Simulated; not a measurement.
TlBr:
```
TlBr
1.0
    3.98015     0.00000     0.00000
    0.00000     3.98015     0.00000
    0.00000     0.00000     3.98015
Tl Br
1 1
Direct
  0.00000   0.00000   0.00000
  0.50000   0.50000   0.50000
```

Relaxed with PBE+D3(BJ).

Problem. Give charges and volumes of the symmetry-independent atoms from Bader basins, PBE+D3(BJ) in a plane-wave PAW code.

Solution. 

```tsv
atom	Bader charge (e)	Bader volume (Å³)
Tl1	+0.65	29.6
Br2	-0.65	33.4
```

Space group Pm-3m (CsCl type). The PBE+D3(BJ) relaxation kept the symmetry of its start; phonons on a q-mesh show no instability. Scalar-relativistic: spin–orbit coupling is off unless named, which matters more the heavier the elements.

Potentials: the later of the program's two PAW sets.
